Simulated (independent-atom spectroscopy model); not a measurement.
# La₂EuO₄: electron backscattering and penetration

Material: La₂EuO₄, density 5.992 g/cm³ (from a DFT-relaxed cell). Monte Carlo simulation with 6000 electron tracks, free-atom Dirac elastic cross sections and the Joy-Luo stopping power; no straggling, secondaries or channelling.

Input settings:

```yaml
task: "sem"
elements: ["La", "Eu", "O"]
counts: [2, 1, 4]
density: 5.992   # g/cm^3
beam_energy: [7, 10, 20]   # keV
tilt: 0   # deg
```

Beam tilt 0° from the normal.

```
beam (keV)  backscatter coefficient  mean exit energy / beam energy  depth holding 99 % of tracks (nm)  median deposition depth (nm)  radius holding 90 % of exits (nm)
         7                     0.38                            0.73                                310                            91                                160
        10                     0.39                            0.73                                530                           160                                270
        20                     0.39                            0.74                               1600                           470                                850
```

Run: 1.3 s of CPU time on 1 thread of Intel(R) Xeon(R) Processor @ 2.60GHz (shared host), peak memory 0.87 GiB.
